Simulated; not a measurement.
# 2 cells of CrAs2

DFT with all electrons, LAPW (development build of 0.2); PBE, scalar-relativistic, point nuclei, basis target 0.25 meV an atom. This is a sparse mesh, and the values belong to it. A lower state of the open shells, or another order of moments, may exist. Atoms are numbered as listed.

Cell A: CrAs2 in a generated model structure, space group Fm-3m, 17.31 Å³ an atom. Sampling: 5×5×5 Γ-centred k-points, Fermi–Dirac smearing of 0.1 eV. Collinear spin, started from 1, 0, 0 μB on the atoms as listed.

```xyz
3
Lattice="-2.9610 0.0000 2.9610 0.0000 2.9610 2.9610 -2.9610 2.9610 0.0000" Properties=species:S:1:pos:R:3 pbc="T T T"
Cr    0.0000    0.0000    0.0000
As   -1.4805    1.4805    1.4805
As   -4.4415    4.4415    4.4415
```

Cell B: CrAs₂ in a generated model structure, strained or displaced out of its symmetry, 17.30 Å³ an atom. Sampling: 2×2×2 (shift 0.5, 0.5, 0.5) k-points, Fermi–Dirac smearing of 0.15 eV. Collinear spin, started from 1, 0, 0 μB on the atoms as listed.

Lattice in Å, fractional positions:
```yaml
crystal:
  lattice:
    - [-2.97636, -0.06865, 2.91414]
    - [0.01678, 2.92938, 2.86226]
    - [-2.96702, 2.97192, -0.05932]
  atoms:
    - { symbol: Cr, position: [0.12261, 0.77012, 0.35228] }
    - { symbol: As, position: [0.51462, 0.92255, 0.57721] }
    - { symbol: As, position: [0.87323, 0.51002, 0.11968] }
```

Q: Order the cells by pressure, lowest first, and give each cell's largest force.

A: A: 3.65 GPa, 0.00 eV/Å; B: 11.16 GPa, 5.46 eV/Å.

In full, cell A:

All forces vanish by symmetry or stay under 0.004 eV/Å.

Pressure 3.65 GPa; stress xx yy zz yz xz xy (GPa, compression positive): 3.65 3.65 3.65 0.00 0.00 0.00.

Absolute spin moment 2.56 μB a cell, net 2.24; in the spheres Cr1 2.19, As2 -0.05, As3 -0.05.

In full, cell B:

```csv
atom,Fx (eV/Å),Fy (eV/Å),Fz (eV/Å)
Cr1,-2.803,-1.817,2.564
As2,3.148,3.336,-2.964
As3,-0.345,-1.519,0.400
```

Pressure 11.16 GPa; stress xx yy zz yz xz xy (GPa, compression positive): 13.01 7.11 13.37 -13.44 -6.88 11.98.

Absolute spin moment 2.19 μB a cell, net 1.81; in the spheres Cr1 1.65, As2 -0.05, As3 -0.06.

Timing: of two timed runs behind this (PBE single point; inputs of 3 atoms), the shorter needed 25 s of wall time and the longer 36 s, on one thread (processor not recorded). Launch command: `dft run in.yaml --backend cpu --pin off --plain --threads 1 --events-out e.ndjson --runs-dir o`. The hosts were shared with other jobs.
